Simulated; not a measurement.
Input:

Co3Ge2:
```cif
data_Co3Ge2
_chemical_formula_sum 'Co3 Ge2'
_space_group_name_H-M_alt 'P 1'
_space_group_IT_number 1
_cell_length_a 3.87407
_cell_length_b 3.87407
_cell_length_c 4.79412
_cell_angle_alpha 90.000
_cell_angle_beta 90.000
_cell_angle_gamma 120.000
loop_
_space_group_symop_operation_xyz
  'x, y, z'
loop_
_atom_site_label
_atom_site_type_symbol
_atom_site_fract_x
_atom_site_fract_y
_atom_site_fract_z
_atom_site_occupancy
Co1 Co 0.66667 0.33333 0.24219 1
Co2 Co 0.66667 0.33333 0.75781 1
Co3 Co 0.00000 0.00000 0.50000 1
Ge1 Ge 0.00000 0.00000 0.00000 1
Ge2 Ge 0.33333 0.66667 0.50000 1
```
The run is spin-polarised.

This is the PBEsol-relaxed structure.

Problem. All from PBEsol (plane waves, PAW), unless another level is named. Predict the magnetic order.

Solution. ferromagnetic.

Space group P-6m2. The first step of the workflow began from a Materials Project structure, measured or hypothetical; the Crystallography Open Database copy checked does not list it. Whether it is the stable phase at ambient conditions was not checked. The cell was relaxed with PBEsol under the symmetry of its start; whether a distortion lowers the energy is not shown. The final state is ferromagnetic, chosen from 4 collinear starts compared on coarse meshes (ties went to the first, and starts can fall back to one state), not a proven ground state.

Potentials: the later of the program's two PAW sets.
